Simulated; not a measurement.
TiPbO₃ (cubic perovskite)

```xyz
5
Lattice="3.9665 0.0000 0.0000 0.0000 3.9665 0.0000 0.0000 0.0000 3.9665" Properties=species:S:1:pos:R:3 pbc="T T T"
Pb     0.0000     0.0000     0.0000
Ti     1.9833     1.9833     1.9833
O      0.0000     1.9833     1.9833
O      1.9833     1.9833     0.0000
O      1.9833     0.0000     1.9833
```

This relaxed cell (volume V₀) is scaled evenly in all directions, its shape held. Symmetry pins the atoms to their sites.

The numbers are results of PBE (plane waves to 420 eV, PAW, scalar-relativistic), not measurements. k mesh 8×8×8 (Γ-centred), Fermi-Dirac smearing 0.05 eV. Stress and pressure are positive under compression. Spin-orbit coupling is left out, though Pb is heavy. The PAW data are the program's earlier set. This is a high-temperature form of TiPbO3. TiPbO3 is run without spin polarisation. TiPbO3 was relaxed with its symmetry unable to fall.

At one point of the scan the stress tensor (GPa) is:

```
   44.5      0.0      0.0
    0.0     44.5      0.0
    0.0      0.0     44.5
```

Which point is it?
A. V/V₀ = 0.960
B. V/V₀ = 0.880
C. V/V₀ = 0.840
D. V/V₀ = 0.920

C, V/V₀ = 0.840

(Under strain, the slope of the energy per volume gives the stress and its curvature an elastic modulus.)
